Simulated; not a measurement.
# Li2CO3: a ladder of calculations

Cell of run 1: a structure deposited in the COD.

Space group P6_3/mcm (No. 193); a = 4.4568, c = 5.1254 Å, γ = 120.00°.

| site | Wyckoff | site symmetry | x | y | z |
| --- | --- | --- | --- | --- | --- |
| Li | 4d | 3.2 | 0.3333 | 0.6667 | 0.0000 |
| C | 2a | -62m | 0.0000 | 0.0000 | 0.2500 |
| O | 6g | m2m | 0.2911 | 0.0000 | 0.2500 |

One atom of each set is listed.

Relaxed positions (PBE, cell held):

Li (0.3333, 0.6667, 0.0000)
C (0.0000, 0.0000, 0.2500)
O (0.2894, 0.0000, 0.2500)

All runs are DFT with the program (plane waves and PAW, scalar-relativistic unless spin–orbit coupling is named, Γ-centred meshes, Fermi–Dirac smearing where given) in this cell.

Run 1: PBE, atoms as given; 420 eV, 5×5×4 k-points, smearing 0.02 eV.
Run 2: PBE, atoms relaxed; 420 eV, 5×5×4 k-points, smearing 0.02 eV.
Run 3: r2SCAN, at the relaxed atoms; 500 eV, 5×5×4 k-points, smearing 0.02 eV.

```
run   Li V_zz (η)   C V_zz (η)     O V_zz (η)
  1  -0.11 (0.00)  2.91 (0.00)  -12.58 (0.97)
  2             ?            ?              ?
  3  -0.12 (0.00)  3.39 (0.00)  -12.89 (0.97)
```

V_zz in 10²¹ V/m².

(1) Estimate the row of run 2.

Answers

(1) Li: -0.11 (0.00); C: 2.92 (0.00); O: -12.47 (0.96). It lies nearest to run 1, from whose tensors on these sites it differs by 0.21 at most (largest principal value of the difference, on O). Taken one at a time, the functional (r2SCAN with its higher cutoff) moves the tensors on these sites by up to 0.52 (largest principal value of the change, on O), the positions of the atoms (as given or relaxed) by 0.21 (O).

With these PAW files V_zz is typically within 2 to 3 % of all-electron values, but misses above 10 % occur on Li. In runs 1, 3 the atoms aren't at the calculated equilibrium (largest force 0.50, 0.46 eV/Å). The cell isn't the equilibrium one in runs 1, 2, 3 (calculated pressure 11, 13, 8 GPa), and the entry's cell may itself be off.

Timing: 3 timed runs behind this (inputs of 12 atoms) took 6.7 to 13 s of wall time each, on one thread of Arm Neoverse V1. Launch command: `dft run input.yaml --threads 1 --pin off --max-ram 2560MiB --backend cpu --events-out ev --progress --plain --runs-dir out`. The hosts were shared, and the program was a development build.
